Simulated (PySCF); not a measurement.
A molecule has these computed properties:

| Property | Value |
|---|---|
| dipole moment (PBE/def2-TZVP, PySCF; gas phase, geometry r2SCAN-D4/def2-SVP) | 1.87 D |
| mean static polarisability (M06-2X/def2-TZVP, PySCF; gas phase, geometry r2SCAN-D4/def2-SVP) | 45.7 bohr³ |
| highest occupied level (M06-2X/def2-TZVP, PySCF; gas phase, geometry r2SCAN-D4/def2-SVP) | -8.36 eV |
| orbital gap (M06-2X/def2-TZVP, PySCF; gas phase, geometry r2SCAN-D4/def2-SVP) | 9.53 eV |
| orbital gap (PBE/def2-TZVP, PySCF; gas phase, geometry r2SCAN-D4/def2-SVP) | 4.47 eV |
| dipole moment (M06-2X/def2-TZVP, PySCF; gas phase, geometry r2SCAN-D4/def2-SVP) | 2.00 D |
| highest occupied level (PBE/def2-TZVP, PySCF; gas phase, geometry r2SCAN-D4/def2-SVP) | -5.46 eV |
| mean static polarisability (PBE/def2-TZVP, PySCF; gas phase, geometry r2SCAN-D4/def2-SVP) | 47.9 bohr³ |

Q: Which substance is it?
A) C2H6F2Si (SMILES C[Si@H](F)CF)
B) C2H10AlN (SMILES N.[CH3][AlH][CH3])
C) C3H7N (SMILES C/C=N\C)
D) C3H5N3 (SMILES N#C/N=C\CN)

A: C, C3H7N (SMILES C/C=N\C). The others differ: C2H10AlN (SMILES N.[CH3][AlH][CH3]) has dipole moment 5.01 D (PBE/def2-TZVP, PySCF; gas phase, geometry B3LYP-D3(BJ)/def2-SVP) and mean static polarisability 67.2 bohr³ (PBE/def2-TZVP, PySCF; gas phase, geometry B3LYP-D3(BJ)/def2-SVP); C3H5N3 (SMILES N#C/N=C\CN) has orbital gap 3.07 eV (PBE/def2-TZVP, PySCF; gas phase, geometry B3LYP-D3(BJ)/def2-SVP) and highest occupied level -6.21 eV (PBE/def2-TZVP, PySCF; gas phase, geometry B3LYP-D3(BJ)/def2-SVP); C2H6F2Si (SMILES C[Si@H](F)CF) has orbital gap 6.65 eV (PBE/def2-TZVP, PySCF; gas phase, geometry ωB97X-D3(BJ)/def2-SVP) and highest occupied level -7.03 eV (PBE/def2-TZVP, PySCF; gas phase, geometry ωB97X-D3(BJ)/def2-SVP).
